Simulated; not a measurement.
## La, first-principles data

La:
```yaml
crystal:
  lattice:
    - [3.65249, 0.00000, 0.00000]
    - [-1.82624, 3.16315, 0.00000]
    - [0.00000, 0.00000, 5.97817]
  atoms:
    - { symbol: La, position: [0.33333, 0.66667, 0.25000] }
    - { symbol: La, position: [0.66667, 0.33333, 0.75000] }
```

Space group P6_3/mmc (No. 194), hcp (Mg type); conventional cell a = 3.6525 Å, b = 3.6525 Å, c = 5.9782 Å, α = 90.00°, β = 90.00°, γ = 120.00°.

Method: DFT-PBEsol with PAW potentials. The cell and atoms are relaxed at this level. Other levels are named where they apply.

Cell and energy:

```
Item                 Result
---------------  ----------
Volume per atom    34.53 Å³
Density          6.68 g/cm³
```

Electronic structure:

```
Property                                                                    Value
------------------------------------  -------------------------------------------
Electronic character                                            metallic (no gap)
Density of states at the Fermi level  1.8 states/eV per atom (mean over ±0.08 eV)
Gap with spin–orbit coupling                                      none (metallic)
```

Mechanics:

```
Item                                                                                              Value
--------------------------------------------  ---------------------------------------------------------
Bulk modulus (Birch–Murnaghan fit)                                                             26.3 GPa
Pressure derivative B′                                                                              1.2
Elastic constants (relaxed ions, GPa)         C11 = 46.5, C12 = 10.8, C13 = 17.4, C33 = 52.1, C44 = 9.0
Mechanical stability                                             stable (all eigenvalues of C positive)
Hill bulk and shear moduli                                                            26.1 and 13.1 GPa
Young's modulus                                                                                33.7 GPa
Poisson's ratio                                                                                    0.28
Debye temperature from the elastic constants                                                      143 K
```

Phonons:

```
Quantity                                        Value
-----------------------------  ----------------------
Highest zone-centre frequency                 83 cm⁻¹
Zone-centre stability          no imaginary mode at Γ
```

The workflow started from an entry of the Crystallography Open Database (COD). Its sites differ from those of the usual phase in this space group: another stacking or structure type. The cell was relaxed with PBEsol under the symmetry of its start. As this level gives no gap, shear constants depend on the k-mesh and smearing (Fermi–Dirac, 0.1 eV here). As this level gives no gap, phonon frequencies hold no LO–TO term and depend on the k-mesh and smearing (Fermi–Dirac, 0.1 eV here). Axis ratios of metals converge slowly with the k-mesh, so a and c are less sure than the volume. Scalar-relativistic: spin–orbit coupling is off unless named, which matters more the heavier the elements.

Potentials: the earlier of the program's two PAW sets. The files were generated under PBE; for other functionals the program regenerates the frozen cores, and for LDA and PBEsol the local potential too.
